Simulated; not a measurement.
Problem. GePt in space group Pnma (No. 62; Pt on 4c, Ge on 4c) is relaxed with DFT-PBEsol with PAW potentials. What lattice parameters of the conventional cell result?

Solution. a = 5.738 Å, b = 3.716 Å, c = 6.065 Å.

Problem. Give the free coordinates with the occupied sites.

Solution. In one choice of origin and axes:

| atom | site | symmetry | x | y | z |
|---|---|---|---|---|---|
| Pt | 4c | .m. | 0.0009 | 0.2500 | 0.8092 |
| Ge | 4c | .m. | 0.1846 | 0.2500 | 0.4109 |

Problem. Is it a metal or does it have a gap at this level?

Solution. No gap at this level.

The cell was relaxed with PBEsol under the symmetry of its start. No spin polarisation was allowed. Spin–orbit coupling is left out wherever it is not named.

Potentials: the later of the program's two PAW sets.
